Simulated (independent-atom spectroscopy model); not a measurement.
Model calculation of the refractive index n = 1 − δ + i β from Henke atomic scattering factors, independent atoms; the tables cover 30 eV to 30 keV.

The intended calculation: Li₄Mn₃Fe₂Ni₃O₁₆, density 4.441 g/cm³, photon energy 6403.8 eV.

Question: This was typed. What does the program do?

```yaml
formula: Li4Mn3Fe2Ni3O16
density: 0.4441   # g/cm3
photon_energy: 6403.8   # eV
```

Answer: It runs and returns δ = 2.036e-06, β = 3.609e-08. The density was typed ten times too small, and δ and β scale with it. The sound input gives δ = 2.036e-05 and β = 3.609e-07.
